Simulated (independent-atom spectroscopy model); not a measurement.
# Angle-resolved photoemission from 2.8 nm MoS₂ on Si

Simulated: angle-resolved photoelectron peak ratio of a uniform film on a substrate, with effective attenuation lengths from TPP-2M inelastic mean free paths (nominal band gaps) corrected for elastic scattering by the single-scattering albedo, Dirac-Hartree-Slater cross sections, magic-angle geometry in the dipole approximation. Angles are from the surface normal. Film MoS₂ (4.49 g/cm³) on Si (2.33 g/cm³), photon energy 1486.7 eV, peaks Mo 3p3/2 (film) and Si 2s (substrate).

Attenuation lengths: 1.86 nm for the film peak in the film, 2.20 nm for the substrate peak in the film and 2.75 nm in the substrate.

The ratio is R = R∞·[1 − exp(−d/(L_f cos θ))]/exp(−d/(L_s cos θ)), with L_f and L_s the first two lengths and R∞ = 1.432 the ratio of the bulk signals, which holds the third.

```csv
emission angle (°),film/substrate ratio
0,3.97
10,4.08
20,4.42
30,5.12
40,6.47
45,7.62
50,9.35
55,12.2
```
